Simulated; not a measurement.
SiC:
```cif
data_C3Si3
_chemical_formula_sum 'Si3 C3'
_space_group_name_H-M_alt 'P6422'
_space_group_IT_number 181
_space_group_name_Hall 'P 64 2 (0 0 2)'
_cell_length_a 3.07263
_cell_length_b 3.07263
_cell_length_c 7.03910
_cell_angle_alpha 90.000
_cell_angle_beta 90.000
_cell_angle_gamma 120.000
loop_
_atom_site_label
_atom_site_type_symbol
_atom_site_symmetry_multiplicity
_atom_site_Wyckoff_symbol
_atom_site_fract_x
_atom_site_fract_y
_atom_site_fract_z
_atom_site_occupancy
Si1 Si 3 c 0.50000 0.00000 0.00000 1
C1 C 3 d 0.50000 0.00000 0.50000 1
```

Relaxed at zero pressure with plane-wave PAW r²SCAN.

The volume is raised by 6 % and shape and atoms relax at that volume. What pressure results, and how do the axes share the change?

-12.0 GPa; a 2.2 %, b 2.2 %, c 1.5 %; the energy rises by 23 meV/atom.

The gap sampled on the k-mesh is 1.18 eV before. And after?

1.26 eV.

The new structure:


Space group P6₄22 (No. 181); a = 3.1397 Å, b = 3.1397 Å, c = 7.1462 Å, α = 90.00°, β = 90.00°, γ = 120.00°

```csv
atom,site,symmetry,x,y,z
Si,3c,222,0.5000,0.0000,0.0000
C,3d,222,0.5000,0.0000,0.5000
```

The phase is kept; no other phase was compared at this pressure.

Space group P6_422. The start of the workflow was typed in or built on a structure type; neither database checked (COD, Materials Project) lists it. It is not the phase usual at ambient conditions (space group No. 186, 216). The r²SCAN relaxation kept the symmetry of its start; whether a distortion lowers the energy is not shown. Its formation energy is positive at this level, so this hypothetical phase is at best metastable.

Potentials: the later of the program's two PAW sets.
